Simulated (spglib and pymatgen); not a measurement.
Te2Mo: a form to analyse

Input:

```cif
data_Mo2Te4
_chemical_formula_sum 'Te4 Mo2'
_space_group_name_H-M_alt 'P 1'
_space_group_IT_number 1
_cell_length_a 3.56039
_cell_length_b 3.56039
_cell_length_c 24.81126
_cell_angle_alpha 90.000
_cell_angle_beta 90.000
_cell_angle_gamma 120.000
loop_
_space_group_symop_operation_xyz
  'x, y, z'
loop_
_atom_site_label
_atom_site_type_symbol
_atom_site_fract_x
_atom_site_fract_y
_atom_site_fract_z
_atom_site_occupancy
Te1 Te 0.33333 0.66667 0.07937 1
Te2 Te 0.66667 0.33333 0.92063 1
Te3 Te 0.66667 0.33333 0.77636 1
Te4 Te 0.33333 0.66667 0.22364 1
Mo1 Mo 0.33333 0.66667 0.84846 1
Mo2 Mo 0.66667 0.33333 0.15154 1
```

Q: Reduce this cell to its standard setting and name the space group.

A: Trigonal, point group -3m, Pearson symbol hP6; the primitive cell holds 6 atoms. Sites, in one of the equivalent choices of origin:

Space group P-3m1 (No. 164); a = 3.5604 Å, b = 3.5604 Å, c = 24.8113 Å, α = 90.00°, β = 90.00°, γ = 120.00°

```json
[
 {"atom": "Te", "site": "2d", "symmetry": "3m.", "x": "0.3333", "y": "0.6667", "z": "0.0794"},
 {"atom": "Te", "site": "2d", "symmetry": "3m.", "x": "0.3333", "y": "0.6667", "z": "0.2236"},
 {"atom": "Mo", "site": "2d", "symmetry": "3m.", "x": "0.6667", "y": "0.3333", "z": "0.1515"}
]
```

Structure: Materials Project mp-1023938, relaxed with DFT. (spglib and pymatgen; tolerance 0.01 Å.)
